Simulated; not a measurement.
In DFT-PBEsol with PAW potentials, HfSO in the cubic phase (P2_13; Hf on 4a, S on 4a, O on 4a) relaxes to a = 5.645 Å. O has 3 nearest neighbours from 2.06 Å (trigonal planar). Its formation energy from the elements is -2.58 eV/atom, with no fitted shifts.

It is gapped at this level: 2.75 eV (indirect). The valence maximum lies at Γ and the conduction minimum on the Γ–R line, 79 % of the way from Γ (8 equivalent valleys). The screened hybrid HSE06 puts the gap at 3.99 eV. Gap from PBEsol with spin–orbit coupling: 2.64 eV. The electron mass is 0.82, 0.89, 0.89 mₑ (principal values).

An equation-of-state fit gives a bulk modulus of 150 GPa.

The workflow started from a Materials Project entry (that database holds measured and hypothetical structures alike); the Crystallography Open Database copy checked does not list it. Its standing as an ambient phase is unchecked. The cell was relaxed with PBEsol under the symmetry of its start; its stability against distortions is not shown here. No spin polarisation was allowed. The references are the lowest solids computed at this level, not always the standard phases (solids in place of the gases). Spin–orbit coupling is left out wherever it is not named.

Potentials: the later of the program's two PAW sets.
